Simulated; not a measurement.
Consider the following.

TiS2 (CdI2 type)

```xyz
3
Lattice="3.4104 0.0000 0.0000 -1.7052 2.9535 0.0000 0.0000 0.0000 5.7418" Properties=species:S:1:pos:R:3 pbc="T T T"
Ti     0.0000     0.0000     0.0000
S      0.0000     1.9690     1.4064
S      1.7052     0.9845     4.3354
```

Equation-of-state scan: isotropic scaling of the cell above, V₀ being its volume. The atoms relax within the cell's symmetry.

All values below come from r2SCAN+rVV10 (plane waves to 500 eV, PAW, scalar-relativistic). k mesh 16×16×8 (Γ-centred), Fermi-Dirac smearing 0.05 eV. E stands for the smeared free energy. Stress and pressure are positive under compression. With the shape held, the modulus is that of even scaling; a crystal free to change shape is softer. The PAW data are the program's earlier set. TiS2 is run without spin polarisation. TiS2 was relaxed with its symmetry unable to fall. ΔE is measured from the relaxed starting cell.

The scan covers V/V₀ from 0.940 to 1.060 in 13 points.

Problem. What is the fitted pressure derivative B₀′?

Solution. 3.9.

Problem. What bulk modulus at fixed cell shape B₀ follows from a third-order Birch-Murnaghan fit?

Solution. 50.3 GPa.

(A scan under strain: stresses follow from slopes of the energy per volume, elastic moduli from its curvatures.)
